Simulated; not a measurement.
GaN: hexagonal, a = 3.0970 Å, b = 3.0970 Å, c = 7.2845 Å, α = 90.00°, β = 90.00°, γ = 120.00°.

### Question
Give the spacings of the planes (0 2 -1) and (121) and the angle between them.

### Answer
d(0 2 -1) = 1.319 Å, d(121) = 1.004 Å, angle between normals 26.4°; both lie in the zone [4 -1 -2].

### Question
Give the spacings of the planes (3 2 -2) and (3 0 -1) and the angle between them.

### Answer
d(3 2 -2) = 0.607 Å, d(3 0 -1) = 0.887 Å, angle between normals 23.3°; both lie in the zone [-2 -3 -6].

### Question
Compute d for (-2 1 3) and (213) and their interplanar angle.

### Answer
d(-2 1 3) = 1.306 Å, d(213) = 0.935 Å, angle between normals 107.6°; both lie in the zone [0 3 -1].

The structure was relaxed: LDA, not spin-polarised, no dispersion term. The cell is a decorated prototype, which may or may not be a known phase. Analysis: spglib and pymatgen, 0.01 Å.
